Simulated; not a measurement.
# Is this Y2Pt structure stable?

The structure comes from a generated guess, relaxed at this level; another structure or a mixture of phases may lie lower.

The calculation used an electronic-structure code, DFT PBE, scalar-relativistic, plane waves, PAW. Plane waves to 420 eV, a 12×12×12 mesh through Γ for the 3-atom cell and 0.10 eV Gaussian smearing; no spin polarisation.

```
Y Pt
1.0
     0.00000    3.44828    3.44828
     3.44828    0.00000    3.44828
     3.44828    3.44828    0.00000
Y Pt
2 1
Direct
  0.25000 0.25000 0.25000
  0.75000 0.75000 0.75000
  0.00000 0.00000 0.00000
```

Formation energies are uncorrected and refer to the elements' standard structures at the same level.

Task: These tests were run: energy against the elements; random kick, then relaxation without symmetry; phonons on a 2×2×2 q mesh; elastic tensor. What do they show?

Result:

```
                                         test                         result
                  energy against the elements                  −0.84 eV/atom
random kick, then relaxation without symmetry                        returns
                    phonons on a 2×2×2 q mesh  no imaginary mode on the mesh
                               elastic tensor         least eigenvalue 8 GPa
```

It fails none of these tests outright. Whether a mixture of other phases lies lower isn't tested here. Undecided within the accuracy: elastic tensor.

These runs have no spin–orbit coupling, which can matter for Pt. The kick test ran on a coarse mesh. The run for the phonons used a 12×12×12 k mesh and Fermi–Dirac smearing of 0.15 eV. The run for the elastic tensor used a 12×12×12 k mesh and Fermi–Dirac smearing of 0.15 eV.

Wall times, where recorded: PBE single point (3 atoms), 0.73 s; PBE cell relaxation (3 atoms), 7.3 s; PBE elastic-constant run (3 atoms), 1.9 min; PBE phonon run, 4.4 min. They ran on one thread of Intel Xeon 6975P-C (Granite Rapids). Launch command: `dft run input.yaml --threads 1 --pin off --max-ram 3072MiB --backend cpu --events-out ev --progress --plain --runs-dir out`. The times give a sense of scale, and aren't a controlled comparison. The hosts were shared with other jobs. The program was a development build.
